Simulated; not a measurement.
# Stress against strain in AlRu

```yaml
crystal:
  lattice:
    - [2.99160, 0.00000, 0.00000]
    - [0.00000, 2.99160, 0.00000]
    - [0.00000, 0.00000, 2.99160]
  atoms:
    - { symbol: Al, position: [0.00000, 0.00000, 0.00000] }
    - { symbol: Ru, position: [0.50000, 0.50000, 0.50000] }
```

Atoms are numbered in the order listed.

The cell comes from COD entry 1527371, which wasn't checked; take it as a given geometry.

Spin polarisation is left out, and whether a magnetic state lies lower isn't shown here.

Computed with DFT, PBEsol, all-electron LAPW, scalar-relativistic.

Numerical set-up: a Γ-centred 12×12×12 k mesh, Fermi–Dirac smearing of 0.05 eV, basis error target 1 meV/atom, no spin polarisation.

The strain is applied along the Cartesian axes of the cell as listed (the other components stay zero). Fractional coordinates are held (clamped ions).

σ is the change of stress from the unstrained cell, whose pressure is -3.42 GPa (positive in compression); in σ tension is positive, so slopes are stress–strain coefficients at that pressure. In a metal the k mesh adds noise.

Only quantities that a quadratic follows smoothly over the whole series are listed; rougher ones are left out.

```csv
εxx = εyy,σzz (GPa),σxx (GPa)
-0.0200,-6.39,-10.41
-0.0100,-3.04,-4.93
0.0000,0.00,0.00
0.0200,5.26,8.40
```

Task: Fit the series and read off the stiffness at zero strain.

Result: Least-squares fits y = p0 + p1 x + p2 x² to the rows give σzz (GPa): p1 = 291, p2 = -1400; σxx (GPa): p1 = 470, p2 = -2500. So 2 C12 = 291 GPa and C11 + C12 = 470 GPa.

Task: One run, at εxx = εyy = 0.0100, is withheld. Predict its row.

Result: The fits give 2.77, 4.46; the run gave 2.76, 4.43.

Time and hardware: 5 timed runs behind this (inputs of 2 atoms) took 19 to 34 s of wall time each (median 31 s), on one thread of Arm Neoverse V2. Launch command: `dft run input.yaml --threads 1 --pin off --max-ram 3072MiB --backend cpu --events-out ev --progress --plain --runs-dir out`. The hosts were shared, so the times are rough. The program was a development build.
